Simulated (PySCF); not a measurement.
C4H5BO (SMILES C#CB1COC1): properties at several levels of theory

| quantity | value | level | conditions |
|---|---|---|---|
| highest occupied level | -10.72 eV | HF/def2-TZVP, PySCF | [1] |
| highest occupied level | -5.79 eV | PBE/def2-TZVP, PySCF | [2] |
| highest occupied level | -5.77 eV | PBE/def2-TZVP, PySCF | [1] |
| highest occupied level | -6.09 eV | r2SCAN/def2-TZVP, PySCF | [2] |
| orbital gap | 12.29 eV | HF/def2-TZVP, PySCF | [1] |
| orbital gap | 2.80 eV | PBE/def2-TZVP, PySCF | [2] |
| orbital gap | 2.75 eV | PBE/def2-TZVP, PySCF | [1] |
| orbital gap | 3.34 eV | r2SCAN/def2-TZVP, PySCF | [2] |

[1] gas phase, geometry r2SCAN-D4/def2-SVP. [2] gas phase, geometry PBE0-D3(BJ)/def2-SVP.

Each value carries the errors of the level beside it; levels differ from row to row.
